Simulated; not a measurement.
**Spin-polarised electrodes**

Jullière's model turns the spin polarisations of two electrodes into a tunnel magnetoresistance; one measure of polarisation counts ballistic channels by spin.

The reference row is hcp Co. All rows are ferromagnetic metals at this level. The counter-electrode is the reference.

Data:

Methods, by column: plane, G↑, G↓: PBEsol, ballistic channels at the Fermi level, averaged over 0.1 eV, imposed ferromagnetic order; ↑ is the majority spin.

Working rules: total = G↑ + G↓; P = (G↑ − G↓)/total; TMR = 2PP_ref/(1 − PP_ref); size |P|.

| crystal | plane | G↑/A (10¹⁵ S/m²) | G↓/A (10¹⁵ S/m²) | total G/A (10¹⁵ S/m²) | polarisation | Jullière TMR (%) | size of P |
|---|---|---|---|---|---|---|---|
| dhcp Co | (110) | 0.50 | 0.64 | 1.140 | −0.123 | 4 | 0.12 |
| hcp Co, reference | (100) | 0.46 | 0.62 | 1.080 | −0.148 | 4 | 0.15 |
| fcc Ni | (111) | 0.47 | 1.33 | 1.800 | −0.478 | 15 | 0.48 |
| FeAl (CsCl type) | (001) | 0.27 | 0.89 | 1.160 | −0.534 | 17 | 0.53 |

No claim is made that these are known or stable phases: dhcp Co. Magnetic states: dhcp Co ferromagnetic, as set for this run; hcp Co ferromagnetic, as set for this run; fcc Ni ferromagnetic, as set for this run; FeAl ferromagnetic, as set for this run, though real ordered FeAl shows no ferromagnetism: its moment is a known failure of such functionals, and its place in the ranking holds only for the computed state. Cells under pressure at the level used (negative: too large): dhcp Co −6 GPa, hcp Co −6 GPa, fcc Ni −2 GPa. Spin–orbit coupling is left out unless named.

Worked example:

For fcc Ni, step by step:

total conductance: 0.47 + 1.33 = 1.800 × 10¹⁵ S/m²; P = (0.47 − 1.33)/1.800 = −0.478; Jullière TMR: 200 × (−0.478) × (−0.148)/(1 − (−0.478) × (−0.148)) = 15 %; size of the polarisation: |−0.478| = 0.48.

Result:

Ranking by size of the polarisation, highest first: FeAl (0.53 ± 0.032), fcc Ni (0.48 ± 0.032), hcp Co (0.15 ± 0.040) ≈ dhcp Co (0.12 ± 0.040). The ± follows from allowances picked for this note (G↑ 5 % and 0.01 10¹⁵ S/m², G↓ 5 % and 0.01 10¹⁵ S/m², 0.015 on the figure itself), carried to first order and added in quadrature; ≈ joins neighbours closer than their two ± added in quadrature. On this figure 2 of 3 candidates do clearly better than the reference.

The trade-off between high size of the polarisation and high total conductance leaves these rows undominated: fcc Ni (0.48, 1.800); FeAl (0.53, 1.160). The reference is off the front.

Caveats:

Drawn were familiar ferromagnets and crystals whose ferromagnetic order came lowest or stable in another run. Tunnelling weights states by their decay in the barrier, so a crystalline barrier can reverse or far exceed this estimate. A negative TMR means opposite signs of P. Cells are taken as filed or relaxed beforehand. The rows are a sample and no shortlist: familiar crystals first, some related and some not, whatever their agreement with measurement; tables with many equal figures were not kept. Limit of the draw: both spins conducting. As a rule kept out of such tables: 4f compounds, open-shell compounds run without a Hubbard term, cells found unstable in the tests at hand, cells close to a higher symmetry, and runs set to a pressure or over 12 % in volume from the crystal's fullest run.
